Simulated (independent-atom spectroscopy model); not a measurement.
**Simulated characterisation of SmCo₂Si₂**

Density 7.219 g/cm³ (from a DFT-relaxed cell); formula mass 324 g/mol; mass fractions Sm 46.3 %, Co 36.3 %, Si 17.3 %.

**Microprobe k-ratios.** k-ratios are calculated against notional pure-element standards by Monte Carlo with 8000 tracks; absorption is included, secondary fluorescence is not, and H to Be give no line.

Beam 25 keV at normal incidence, take-off angle 52.5°.

```csv
line,mass share (%),k-ratio,k / mass fraction,escaping fraction,mean depth (nm)
Sm Lα,46.3,0.423,0.91,0.92,500
Co Kα,36.3,0.348,0.96,0.91,480
Si Kα,17.3,0.0761,0.44,0.32,580
```

**Electron backscattering and penetration.** Simulated by single-scattering Monte Carlo in a thick homogeneous target (6000 tracks per energy, so values carry statistical noise): Dirac partial-wave elastic cross sections of free atoms and continuous slowing down by the Joy-Luo formula, without straggling or secondary electrons. Tracks are followed down to 3 % of the beam energy or 100 eV, whichever is larger.

Beam tilt 0° from the normal.

```
beam (keV)  backscatter coefficient  mean exit energy / beam energy  depth holding 99 % of tracks (nm)  median deposition depth (nm)  radius holding 90 % of exits (nm)
         5                     0.32                            0.71                                140                            43                                 73
        10                     0.33                            0.70                                410                           130                                230
        50                     0.36                            0.72                               5800                          1800                               3300
```

Of two timed runs behind this (inputs of 5 atoms), the shorter needed 1.3 s of wall time and the longer 2.4 s, on one thread of Intel Xeon at 2.6 GHz (Ice Lake). The hosts were shared with other jobs, which can slow a run.
